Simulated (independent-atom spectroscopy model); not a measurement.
Computed as the mass-weighted sum of elemental attenuation coefficients from the Elam tables. Densities come from database cells, mostly DFT-relaxed, and some compounds are hypothetical. Photon energy 100 keV.

Task: Which material comes closest to a target of 2.3 for narrow-beam half-value layer (mm)?
A. Sm₂SO₂ (6.9 g/cm³)
B. EuY₂O₄ (5.672 g/cm³)
C. Rb₂ScAgF₆ (4.008 g/cm³)
D. CaSi₂Ni₂ (4.615 g/cm³)
E. Ca₃Ti₂O₇ (3.792 g/cm³)

Result: C. The values are Sm₂SO₂ 0.415; EuY₂O₄ 0.760; Rb₂ScAgF₆ 2.36; CaSi₂Ni₂ 4.41; Ca₃Ti₂O₇ 8.06.
